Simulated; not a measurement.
PbI$_{2}$ (CdI2 type)

```
PbI2
1.0
    4.55992     0.00000     0.00000
   -2.27996     3.94900     0.00000
    0.00000     0.00000     7.05391
Pb I
1 2
Cartesian
  0.00000   0.00000   0.00000
  0.00000   2.63267   1.88139
  2.27996   1.31633   5.17253
```

The relaxed cell is deformed in two ways at once: its volume V is scaled, and at that volume it is stretched along z (the c axis of the conventional cell) so that c/a changes. Fractional atomic positions are held.

All values below come from r2SCAN+rVV10 (plane waves to 500 eV, PAW, scalar-relativistic). k mesh 8×8×5 (Γ-centred), Fermi-Dirac smearing 0.05 eV. E stands for the smeared free energy. As the atoms are clamped, bonds stretch with the cell, which overstates energies and stresses. PbI2 was relaxed with its symmetry unable to fall. Spin-orbit coupling is left out, though I and Pb are heavy.

Changes of ΔE (meV/atom) from the point V/V₀ = 1.000, (c/a)/(c/a)₀ = 1.000 when one coordinate moves alone (two changes are said to add if the coupling is within 5 % of the smaller one, nearly so within 20 %):

| point | change |
|---|---|
| V/V₀ = 1.000, (c/a)/(c/a)₀ = 0.920 | 7.66 |
| V/V₀ = 1.000, (c/a)/(c/a)₀ = 0.960 | 1.91 |
| V/V₀ = 0.960, (c/a)/(c/a)₀ = 1.000 | 6.56 |
| V/V₀ = 0.980, (c/a)/(c/a)₀ = 1.000 | 1.59 |
| V/V₀ = 1.020, (c/a)/(c/a)₀ = 1.000 | 1.44 |
| V/V₀ = 1.040, (c/a)/(c/a)₀ = 1.000 | 5.58 |
| V/V₀ = 1.000, (c/a)/(c/a)₀ = 1.040 | 1.96 |
| V/V₀ = 1.000, (c/a)/(c/a)₀ = 1.080 | 7.80 |

**Question.** Do the two effects add at V/V₀ = 1.040, (c/a)/(c/a)₀ = 1.040? Give the computed change.

**Answer.** The sum of the single changes is 5.58 + (1.96) = 7.54; the calculation gives 7.89, so the coupling contributes 0.35 (under 20 % of the smaller single change, nearly additive).

**Question.** What is the change at V/V₀ = 0.960, (c/a)/(c/a)₀ = 0.920, where both move, and how far is it from the sum?

**Answer.** The sum of the single changes is 6.56 + (7.66) = 14.22; the calculation gives 14.22, so they add (within 5 % of the smaller single change).

**Question.** Do the two effects add at V/V₀ = 0.980, (c/a)/(c/a)₀ = 1.040? Give the computed change.

**Answer.** The sum of the single changes is 1.59 + (1.96) = 3.55; the calculation gives 3.35, so the coupling contributes -0.20 (under 20 % of the smaller single change, nearly additive).

(A scan under strain: stresses follow from slopes of the energy per volume, elastic moduli from its curvatures.)
